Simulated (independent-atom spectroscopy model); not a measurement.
# X-ray fluorescence of La₂NCl₃

Material: La₂NCl₃, density 4.472 g/cm³ (from a DFT-relaxed cell). Calculated with the Sherman equation for a thick sample under monochromatic light: primary fluorescence only, ideal detector. Only a fixed set of main lines is modelled (Kα, Kβ; from Sc Lℓ, Lη, Lα, Lβ1-4,6,15, Lγ1-3; from Gd Mα and Mβ, which are rough), and Siegbahn partners within 80 eV are merged at their weighted mean. Lines under 1 keV or 0.3 % are left out.

Conditions: 15 keV photons, incidence 45°, take-off 45° from the surface.

```
energy (keV)  assignment  relative intensity  depth (μm)
       2.622    Cl Kα1,2                 8.8         1.6
       2.816    Cl Kβ1,3                0.84         1.8
       4.121       La Lℓ                 3.0         3.0
       4.529       La Lη                 1.5         3.8
       4.649    La Lα1,2               100.0         4.0
       5.042      La Lβ1                69.1         4.8
       5.062      La Lβ4                13.8         4.8
       5.143      La Lβ3                21.8         5.0
       5.212      La Lβ6                 1.1         5.1
       5.384   La Lβ2,15                22.5         5.5
       5.792      La Lγ1                 8.0         3.3
       6.069    La Lγ2,3                 4.9         2.9
```

The depth is the 1/e sampling depth of each line in this geometry.

Task: How do the shares of the listed intensity compare with the atomic fractions?

Result: La: 96.2 % of the intensity, 33.3 % of the atoms; Cl: 3.8 % of the intensity, 50.0 % of the atoms. Excitation, fluorescence yield and absorption in the matrix differ from line to line. No peak is listed for N (not excited, outside the range or under the cut).
